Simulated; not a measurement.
LiTaO3 (LiNbO3 type, space group R3c)

```yaml
crystal:
  lattice:
    - [2.56833, 1.48282, 4.60031]
    - [-2.56833, 1.48282, 4.60031]
    - [0.00000, -2.96565, 4.60031]
  atoms:
    - { symbol: Li, position: [0.70482, 0.70482, 0.70482] }
    - { symbol: Li, position: [0.20482, 0.20482, 0.20482] }
    - { symbol: Ta, position: [0.98786, 0.98786, 0.98786] }
    - { symbol: Ta, position: [0.48786, 0.48786, 0.48786] }
    - { symbol: O, position: [0.62250, 0.87186, 0.26267] }
    - { symbol: O, position: [0.87186, 0.26267, 0.62250] }
    - { symbol: O, position: [0.26267, 0.62250, 0.87186] }
    - { symbol: O, position: [0.76267, 0.37186, 0.12250] }
    - { symbol: O, position: [0.37186, 0.12250, 0.76267] }
    - { symbol: O, position: [0.12250, 0.76267, 0.37186] }
```

The slice is a (-1 1 0 4) plane (indices of the conventional cell) through the point (0.872, 0.263, 0.623) (fractional), spanned by u = [1 0 -1] and v = [1 -1 1] in vectors of this cell: u (5.14 Å) and v (7.51 Å, at 90° to u). It covers one period; positions are fractions (u, v).

Level of theory: r2SCAN (plane waves to 500 eV, PAW, scalar-relativistic). k mesh 8×8×8. Near the nuclei the fields are pseudised (PAW); where an atom keeps semicore shells as valence, they peak there. LiTaO3 is run without spin polarisation. LiTaO3 was relaxed with its symmetry unable to fall. Spin-orbit coupling is left out, though Ta is heavy.

**Question.** Around which element is the density of the highest valence band (whole band, smooth part) largest on this plane?

**Answer.** O. Mean over a disc round each atom, of radius 0.45 times the shortest bond: O 0.041, Ta 0.003 e/Å³.

**Question.** Around which element is the density of the lowest conduction band (whole band as if filled, smooth part) largest on this plane?

**Answer.** Ta. Mean over a disc round each atom, of radius 0.45 times the shortest bond: Ta 0.091, O 0.010 e/Å³.

**Question.** Predict the map of the valence electron density on the slice.

**Answer.** 
| v \ u | 0.00 | 0.14 | 0.27 | 0.41 | 0.55 | 0.68 | 0.82 | 0.95 |
|---|---|---|---|---|---|---|---|---|
| 0.94 | 0.6 | -0.2 | -1.0 | -0.4 | -1.0 | -1.1 | -0.5 | 0.5 |
| 0.84 | -0.3 | -0.9 | -1.3 | -1.0 | -0.5 | -0.5 | 0.0 | 0.0 |
| 0.75 | 0.4 | -0.7 | -0.9 | -1.2 | -0.8 | -0.3 | 0.7 | 0.6 |
| 0.66 | -0.1 | -0.6 | -0.8 | -1.4 | -1.2 | -0.5 | 0.4 | 0.3 |
| 0.56 | -0.9 | -1.2 | -1.3 | -1.5 | -0.8 | 0.3 | 0.4 | -0.6 |
| 0.47 | -0.9 | -1.2 | -1.1 | -0.4 | -0.6 | 0.6 | 0.6 | -0.6 |
| 0.38 | -0.7 | -0.6 | -0.7 | -1.1 | -1.1 | -0.4 | -0.2 | -0.5 |
| 0.28 | 0.3 | -0.5 | -0.8 | -1.2 | -0.9 | -0.5 | 0.6 | 0.6 |
| 0.19 | 0.3 | -0.9 | -1.3 | -1.1 | -0.6 | -0.4 | 0.6 | 0.5 |
| 0.09 | 0.2 | -0.5 | -1.4 | -1.3 | -1.0 | -1.0 | -0.4 | 0.1 |
| 0.00 | 0.9 | 0.1 | -1.1 | -0.9 | -1.3 | -1.3 | -0.4 | 0.8 |

Values: log₁₀ of the valence density in e/Å³. The scale is logarithmic, as a density can span decades between atoms and voids.
